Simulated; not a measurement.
## AcP3 in the AuCu3-type structure

Computed with an electronic-structure code (plane waves, PAW, 600 eV cutoff): PBEsol, scalar-relativistic, no spin polarisation, 8×8×8 k-mesh, Gaussian smearing of 0.05 eV. The datasets are the program's generated set soft_2.

```
CELL_PARAMETERS angstrom
4.31614 0.00000 0.00000
0.00000 4.31614 0.00000
0.00000 0.00000 4.31614
ATOMIC_POSITIONS crystal
Ac 0.00000 0.00000 0.00000
P 0.00000 0.50000 0.50000
P 0.50000 0.50000 0.00000
P 0.50000 0.00000 0.50000
```

This is a trial structure made by placing the elements on a prototype's sites, so it needn't be the stable form.

The cell has space group Pm-3m (read at 0.01 Å). In it the stress is 0.03, 0.03, 0.03, 0.00, 0.00, 0.00 GPa and the largest force component 0.000 eV/Å. Each change below starts from this cell, without further relaxation. Stress is in GPa, positive in compression, in the order xx, yy, zz, yz, xz, xy; energies are counted from the cell above and are free energies with the smearing's entropy, which match forces and stress in a metal.

Problem. What happens when atom 3 (P) is moved by 0.02 Å along x?

Solution. The energy changes by 1.0 meV per cell, and the force on it along the shift is -0.100 eV/Å (−F/u = 5.02 eV/Å²). Stress: 0.03, 0.04, 0.03, 0.00, 0.00, 0.00.
```
atom  Fx (eV/Å)     Fy     Fz
 Ac1      0.093  0.000  0.000
  P2     -0.015  0.000  0.000
  P3     -0.100  0.000  0.000
  P4      0.023  0.000  0.000
```
In a harmonic crystal the energy would rise by −½F·u = ½ × 5.02 × 0.02² eV = 1.0 meV, which matches.

Problem. What stress follows from an engineering strain of -1 % in xx, atoms carried along?

Solution. 1.32, 0.66, 0.66, 0.00, 0.00, 0.00 GPa; the energy changes by 3.4 meV per cell.
The change of the stress over the strain gives a clamped-atom stiffness of about 129 GPa for this component, a secant value that lies under the elastic constant in tension and over it in compression, by several per cent for each per cent of strain.
In a harmonic crystal the energy would rise by V(½Cε² − σ₀ε), with σ₀ the stress of the unstrained cell, = 3.4 meV, which matches.

Spin–orbit coupling, which matters for such heavy elements, is left out.

Run times: 3 timed runs behind this (PBEsol single point; inputs of 4 atoms) took 4.1 to 14 s of wall time each, on 4 threads of Arm Neoverse V2. Launch command: `dft run input.yaml --threads 4 --pin off --max-ram 4096MiB --backend cpu --events-out ev --progress --plain --runs-dir out`. The hosts were shared, so the times are rough. The program was a development build.
